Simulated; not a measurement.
Name crystals whose computed values (r²SCAN in a plane-wave PAW code) fall in these windows: electron conductivity mass (mₑ) 2.4 to 2.9; gap (eV) 2.3 to 3.0.



| crystal | electron conductivity mass (mₑ) | gap (eV) |
|---|---|---|
| Li2NiO2, P-3m1 (Li on 2d, Ni on 1b, O on 2d) | 2.6 | 2.74 |
Others may fit too.

Spin orders computed, not proven ground states: Li2NiO2, P-3m1 (Li on 2d, Ni on 1b, O on 2d) ferromagnetic. Standing as an ambient phase not checked: Li2NiO2, P-3m1 (Li on 2d, Ni on 1b, O on 2d). The cell was relaxed under the symmetry of its start. No Hubbard U is applied.

Potentials: the later of the program's two PAW sets.
